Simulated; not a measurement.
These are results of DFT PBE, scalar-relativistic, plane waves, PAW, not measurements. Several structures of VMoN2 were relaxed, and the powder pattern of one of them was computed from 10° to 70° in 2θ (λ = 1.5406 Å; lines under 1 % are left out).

Cu Kα1 powder pattern (kinematic, no thermal factors).
2θ (°) (relative intensity): 16.53 (39), 33.42 (49), 36.77 (100), 38.07 (51), 42.94 (37), 46.31 (86), 51.10 (3), 54.51 (49), 59.23 (13), 65.36 (37), 67.94 (6), 69.74 (9)

Task: Which structure gives it?
A. Space group P-6m2 (No. 187), hexagonal, a = 2.819 Å, c = 5.472 Å. V is surrounded by 6 N at 2.10 Å and 2 Mo at 2.74 Å; Mo has 6 N at 2.16 Å, 2 V at 2.74 Å and 6 Mo at 2.82 Å; around N lie 3 V at 2.10 Å and 3 Mo at 2.16 Å.
B. Space group P-3m1 (No. 164), trigonal, a = 2.809 Å, c = 5.488 Å. V has 6 N at 2.07 Å, 2 Mo at 2.74 Å and 6 V at 2.81 Å; Mo is surrounded by 6 N at 2.18 Å, 2 V at 2.74 Å and 6 Mo at 2.81 Å; around N lie 3 V at 2.07 Å and 3 Mo at 2.18 Å.
C. Space group R3m (No. 160), trigonal, a = 2.853 Å, c = 16.073 Å. V is surrounded by 6 N at 2.11 Å, 1 Mo at 2.69 Å, 6 V at 2.85 Å and 3 Mo at 3.14 Å; around Mo lie 6 N at 2.14 Å, 1 V at 2.69 Å, 6 Mo at 2.85 Å and 3 V at 3.14 Å; N on its first site has 3 V at 2.11 Å and 3 Mo at 2.14 Å; 1 more site not described.

Result: C. Its strongest line, at 2θ = 36.77°, has d = λ/(2 sin θ) = 2.442 Å and is the (1 0 1) reflection of the conventional R3m cell with a = 2.853 Å, c = 16.073 Å. The others have their strongest lines at 50.0° (A); 50.1° (B).

The cells needn't be stable.
